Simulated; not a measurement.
With plane-wave PAW PBE, NaInSe2 in the trigonal phase (R-3m; Na on 3b, Se on 6c, In on 3a) relaxes to a = 4.038 Å, c = 21.170 Å. Na has 6 nearest neighbours from 3.05 Å (octahedral); Se has 6 nearest neighbours from 2.80 Å (octahedral); In has 6 nearest neighbours from 2.80 Å (octahedral). Its formation energy from the elements is -0.80 eV/atom, with no fitted shifts.

The Kohn–Sham gap is 0.98 eV (indirect). Electrons at the band edge weigh 0.10, 0.10, 0.14 mₑ (principal values). The hole mass is 0.24, 2.0, 3.6 mₑ (principal values).

An equation-of-state fit gives a bulk modulus of 37.5 GPa.

The workflow started from an entry of the Crystallography Open Database (COD). Its standing as an ambient phase is unchecked. The cell was relaxed with PBE under the symmetry of its start; whether a distortion lowers the energy is not shown. The references are the lowest solids computed at this level, not always the standard phases. Spin–orbit coupling is left out wherever it is not named.

Potentials: the later of the program's two PAW sets.
